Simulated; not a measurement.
Starting cell, CsICl2 (space group R-3m):

```
CsICl2
1.0
    6.01180     3.47092     8.01199
   -3.00590     1.73546     4.00600
    0.00000    -3.47092     4.00600
Cs I Cl
2 2 4
Direct
  0.00000   0.00000   0.00000
  0.50000   0.00000   0.00000
  0.25000   0.50000   0.50000
  0.75000   0.50000   0.50000
  0.35506   0.71013   0.71013
  0.85506   0.71013   0.71013
  0.14494   0.28987   0.28987
  0.64494   0.28987   0.28987
```

A phonon eigenvector at L = (0.5, 0.0, 0.0) is frozen into this cell: atom i moves by Q times the vector below, so Q is the largest atomic displacement, in Å. The cell is held. (q is in reciprocal vectors of the primitive cell; the cell shown is doubled to hold the pattern.)

```csv
atom,x,y,z
I3,-0.016,-0.009,0.535
I4,0.016,0.009,-0.535
Cl5,-0.073,-0.042,-0.996
Cl6,0.073,0.042,0.996
Cl7,-0.073,-0.042,-0.996
Cl8,0.073,0.042,0.996
```

Atoms not listed stay in place.

The numbers are results of LDA (plane waves to 420 eV, PAW, scalar-relativistic), not measurements. k mesh 4×7×7 (Γ-centred), Fermi-Dirac smearing 0.05 eV. E stands for the smeared free energy. CsICl2 was relaxed with its symmetry unable to fall. Spin-orbit coupling is left out, though I is heavy. The zero of ΔE is the undisplaced structure.

```json
[
 {"Q (Å)": "-0.2800", "ΔE (meV/cell)": "withheld"},
 {"Q (Å)": "-0.2333", "ΔE (meV/cell)": "1590"},
 {"Q (Å)": "-0.1867", "ΔE (meV/cell)": "943"},
 {"Q (Å)": "-0.1400", "ΔE (meV/cell)": "500"},
 {"Q (Å)": "-0.0933", "ΔE (meV/cell)": "213"},
 {"Q (Å)": "-0.0467", "ΔE (meV/cell)": "52"},
 {"Q (Å)": "0.0000", "ΔE (meV/cell)": "0"},
 {"Q (Å)": "0.0467", "ΔE (meV/cell)": "52"},
 {"Q (Å)": "0.0933", "ΔE (meV/cell)": "213"},
 {"Q (Å)": "0.1400", "ΔE (meV/cell)": "500"},
 {"Q (Å)": "0.1867", "ΔE (meV/cell)": "943"},
 {"Q (Å)": "0.2333", "ΔE (meV/cell)": "1590"},
 {"Q (Å)": "0.2800", "ΔE (meV/cell)": "withheld"}
]
```

**Question.** Fit an even polynomial form (powers 2, 4) to the given rows and predict ΔE at Q = 0.2800.

**Answer.** Least squares on the 11 given rows: ΔE = (23370)·Q² + (107200)·Q⁴, in meV/cell with Q in Å; root-mean-square residual 1.1 meV/cell. At 0.2800 the fit gives 2491 meV/cell; the calculation gives 2506 meV/cell, so the extrapolation is off by -15 (-0.6 %). The quadratic term alone would give 1832 meV/cell.

(A displaced cell: forces are minus the slopes of the energy, force constants its curvatures, and phonons follow from these.)
